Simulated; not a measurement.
A starting guess for TaC:

```
CELL_PARAMETERS angstrom
      2.98144     0.00000     0.00000
     -1.49072     2.58201     0.00000
      0.00000     0.00000     2.90989
ATOMIC_POSITIONS crystal
  Ta 0.00000 0.00000 0.00000
  C  0.33333 0.66667 0.50000
```

**Question.** What pressure does DFT-PBEsol with PAW potentials find here?

**Answer.** 1.7 GPa.

**Question.** Cell and atoms are relaxed under the start's symmetry. What changes?

**Answer.** The volume grows by 0.9 % and the energy changes by -12 meV/atom; space group P-6m2. Structure at the end of this first relaxation, on a coarse k-mesh:
```
CELL_PARAMETERS angstrom
      3.01966     0.00000     0.00000
     -1.50983     2.61510     0.00000
      0.00000     0.00000     2.86307
ATOMIC_POSITIONS crystal
  Ta 0.00000 0.00000 0.00000
  C  0.33333 0.66667 0.50000
```

The start of the workflow was typed in or built on a structure type; the Crystallography Open Database copy checked does not list it. It is not the phase usual at ambient conditions (space group No. 225). Symmetry was held in the PBEsol relaxation; its stability against distortions is not shown here. No spin polarisation was allowed. Scalar-relativistic: spin–orbit coupling is off unless named, which matters more the heavier the elements.

Potentials: the later of the program's two PAW sets.
